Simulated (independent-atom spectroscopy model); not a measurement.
Calculated thin-foil intensities (RBEB ionisation, xraylib yields and rates) for an ideal detector. Only a fixed set of main lines is modelled (Kα, Kβ; from Sc Lℓ, Lη, Lα, Lβ1-4,6,15, Lγ1-3; from Gd Mα and Mβ, which are rough), and Siegbahn partners within 80 eV are merged at their weighted mean. Lines under 0.5 % are left out. Conditions: 80 keV beam, spectrum up to 40 keV.

Task: Every element of the compound shows at least one peak. Which elements are present, and in what ratio?

| energy (keV) | relative intensity |
| --- | --- |
| 2.905 | 2.2 |
| 3.112 | 0.65 |
| 3.286 | 57.5 |
| 3.487 | 22.4 |
| 3.559 | 5.8 |
| 3.714 | 6.3 |
| 3.922 | 2.5 |
| 4.160 | 1.1 |
| 4.993 | 4.1 |
| 5.589 | 1.1 |
| 5.633 | 100.0 |
| 6.196 | 6.5 |
| 6.206 | 43.7 |
| 6.317 | 9.5 |
| 6.370 | 0.94 |
| 6.587 | 16.7 |
| 7.183 | 7.5 |
| 7.482 | 3.8 |
| 24.002 | 3.6 |
| 24.210 | 6.8 |
| 27.263 | 1.9 |
| 39.522 | 1.9 |

In this model the signal per atom, relative to the largest, is 1.00 for the peak at 3.286, 0.869 for the peak at 5.633.

Result: Sm₂In. Assignments: 2.905 In Lℓ, 3.112 In Lη, 3.286 In Lα1,2, 3.487 In Lβ1, 3.559 In Lβ3,4, 3.714 In Lβ2,15, 3.922 In Lγ1, 4.160 In Lγ2,3, 4.993 Sm Lℓ, 5.589 Sm Lη, 5.633 Sm Lα1,2, 6.196 Sm Lβ4, 6.206 Sm Lβ1, 6.317 Sm Lβ3, 6.370 Sm Lβ6, 6.587 Sm Lβ2,15, 7.183 Sm Lγ1, 7.482 Sm Lγ2,3, 24.002 In Kα2, 24.210 In Kα1, 27.263 In Kβ1,3, 39.522 Sm Kα2. Intensity over signal per atom gives In 57.5/1.00 ≈ 58, Sm 100.0/0.869 ≈ 120, in the ratio 1 : 2.
